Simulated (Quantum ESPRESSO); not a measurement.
# Electric field gradients in LiBeH3 (changed cell)

```yaml
crystal:
  lattice:
    - [4.56923, -1.94931, 0.00000]
    - [4.56923, 1.94931, 0.00000]
    - [-0.87922, 0.00000, 5.06464]
  atoms:
    - { symbol: Li, position: [0.19268, 0.05832, 0.36755] }
    - { symbol: Li, position: [0.94168, 0.80732, 0.63245] }
    - { symbol: Be, position: [0.34695, 0.09731, 0.84965] }
    - { symbol: Be, position: [0.90269, 0.65305, 0.15035] }
    - { symbol: H, position: [0.14012, 0.01288, 0.72355] }
    - { symbol: H, position: [0.98712, 0.85988, 0.27645] }
    - { symbol: H, position: [0.38636, 0.25813, 0.67746] }
    - { symbol: H, position: [0.74187, 0.61364, 0.32254] }
    - { symbol: H, position: [0.25460, 0.27006, 0.11194] }
    - { symbol: H, position: [0.72994, 0.74540, 0.88806] }
```
The cell was made here from a computed Materials Project entry: H7 and its equivalents moved by 0.04 Å along (-0.10, -0.40, 0.91), space group kept. The parent is LiBeH3 in C2; whether this form has been observed was not checked. Stability against distortions was not tested.

Computed: field gradients by the PAW reconstruction of the field gradient on a scalar-relativistic PBE ground state (a modified build of Quantum ESPRESSO, JTH datasets), 30 Ha, k-mesh 6×6×5 through Γ.

```
site              site symmetry  Vzz (a.u.)   η_Q       ∣C_Q∣ (MHz)
----------------  -------------  ----------  ----  ----------------
Li (atoms 1, 2)               1  under 0.02     –  under 0.19 (⁷Li)
Be (atoms 3, 4)               1       0.049  0.70        0.61 (⁹Be)
H1 (atoms 5, 6)               1       0.119  0.19        0.080 (²H)
H2 (atoms 7, 8)               1       0.089  0.30        0.060 (²H)
H3 (atoms 9, 10)              1       0.115  0.59        0.078 (²H)
```

Quadrupole moments taken as inputs (sizes, barn, from the tables of PySCF and pymatgen): ⁷Li 0.0401, ⁹Be 0.0529, ²H 0.00286.

Convention: |Vzz| is the largest principal value, η_Q = (Vxx − Vyy)/Vzz, |C_Q| = |eQVzz/h|. Cores are frozen. Against all-electron runs on small test molecules, this scheme's |Vzz| missed by −3 to +1 % on H. Be had no test against all-electron runs. The structure is static (0 K, no zero-point motion).
